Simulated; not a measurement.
**Question.** Monolayer PtAs2 (planar pentagonal (Cairo)-type, P4/mbm in the vacuum cell, 6 atoms) is relaxed with PBE in a plane-wave PAW code. What in-plane lattice constant results?

**Answer.** a = 6.158 Å.

Electronic character: metallic. Work function: 5.28 eV. Gap with spin–orbit coupling: about 0.02 eV on the mesh and path. Highest zone-centre frequency: 301 cm⁻¹. Dynamical stability at Γ: no clearly imaginary mode.

The layer was typed in or built on a layer type; whether it exists free-standing was not checked. It is flat by the symmetry kept. The cell was relaxed with PBE under the symmetry of its start. No spin polarisation was allowed. A small band overlap can be real or an error of a semilocal functional. As this level gives no gap, phonon frequencies hold no LO–TO term and depend on the k-mesh and smearing (Fermi–Dirac, 0.1 eV here). Spin–orbit coupling is left out wherever it is not named.

Potentials: the later of the program's two PAW sets.
